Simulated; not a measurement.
The relaxed structure here is a generated cell of Hf: the first start was made by placing the elements on the sites of a structure type, and the end was not matched to a known phase here, so it may be hypothetical. Known forms of Hf include space group No. 194.

The end point of a relaxation of Hf. Space group Pm-3m (No. 221), AFLOW prototype A_cP1_221_a (A_h). The numbers are results of r2SCAN (plane waves to 500 eV, PAW, scalar-relativistic), not measurements.

Space group Pm-3m (No. 221); a = b = c = 2.894 Å, α = β = γ = 90.00°

```
atom  site  symmetry       x       y       z
----  ----  --------  ------  ------  ------
Hf      1b      m-3m  0.5000  0.5000  0.5000
```

For Hf, the volume per atom comes out as 24.25 Å³ and the density is 12.22 g/cm³. The band gap is no gap (metallic) and the density of states at the Fermi level is about 1.6 states/eV/atom (0.05 eV Fermi–Dirac broadening, 16×16×16 k-mesh). The shortest distances is Hf–Hf 2.89 Å and the k-mesh comes out as 16×16×16.

Band energies at high-symmetry points (eV from the Fermi level; labels of this space group; no spin-orbit coupling), from −5 eV up to 4.4 eV:

```csv
point,energies
Γ,-1.57 -1.57
X,-3.22 -0.60 -0.27 3.45 3.45
M,-3.02 -0.59 4.22 4.22
R,-1.26 -1.26 -1.26
```

No spin polarisation in the result.

The run could not lose the symmetry of its start: the end is stationary, and may be a saddle point rather than a minimum.
